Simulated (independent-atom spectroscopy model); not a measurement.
Calculated thin-foil intensities (RBEB ionisation, xraylib yields and rates) for an ideal detector. Only a fixed set of main lines is modelled (Kα, Kβ; from Sc Lℓ, Lη, Lα, Lβ1-4,6,15, Lγ1-3; from Gd Mα and Mβ, which are rough), and Siegbahn partners within 80 eV are merged at their weighted mean. Lines under 0.5 % are left out. Conditions: 100 keV beam, spectrum up to 20 keV.

Question: Every element of the compound shows at least one peak. Which elements are present, and in what ratio?

```
energy (keV)  relative intensity
       0.957                 5.2
       0.984                 2.1
       1.098               100.0
       1.125                45.5
       1.193                 5.6
       2.996                90.0
       3.147                52.4
       9.243                78.8
      10.263                11.1
      11.118                 2.1
      12.809                 3.6
      12.968                32.1
      14.970                0.54
      15.619                 7.3
      15.641                 1.5
      16.202                11.0
      16.426                 1.4
      18.980                 2.4
```

In this model the signal per atom, relative to the largest, is 0.555 for the peak at 1.098, 1.00 for the peak at 2.996.

Answer: ThGa₂. Assignments: 0.957 Ga Lℓ, 0.984 Ga Lη, 1.098 Ga Lα1,2, 1.125 Ga Lβ1, 1.193 Ga Lβ3,4, 2.996 Th Mα1,2, 3.147 Th Mβ, 9.243 Ga Kα1,2, 10.263 Ga Kβ1,3, 11.118 Th Lℓ, 12.809 Th Lα2, 12.968 Th Lα1, 14.970 Th Lβ6, 15.619 Th Lβ2,15, 15.641 Th Lβ4, 16.202 Th Lβ1, 16.426 Th Lβ3, 18.980 Th Lγ1. Intensity over signal per atom gives Ga 100.0/0.555 ≈ 180, Th 90.0/1.00 ≈ 90, in the ratio 2 : 1.
